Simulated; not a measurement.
A structure of AlN relaxed with PBEsol (plane waves to 420 eV, PAW, scalar-relativistic); single points at other levels follow on the same geometry (PAW; HSE06 at 420 eV on a 10×10×10 k-mesh; no spin-orbit coupling). Space group Fm-3m (No. 225).

```xyz
2
Lattice="0.0000 2.0227 2.0227 2.0227 0.0000 2.0227 2.0227 2.0227 0.0000" Properties=species:S:1:pos:R:3 pbc="T T T"
Al     0.0000     0.0000     0.0000
N      2.0227     2.0227     2.0227
```

```csv
level,gap (eV),kind,conduction minimum
PBEsol,4.55,indirect,X
HSE06,6.02,–,X
```

HSE06 gaps come from a coarse mesh plus a few chosen points, so they may be too large. No spin polarisation in the result.

The run could not lose the symmetry of its start; a randomly shaken copy of 4 atoms returns to this structure.

The relaxed structure has the type that AlN is known to take under pressure; here it was relaxed at zero pressure, from a generated start.
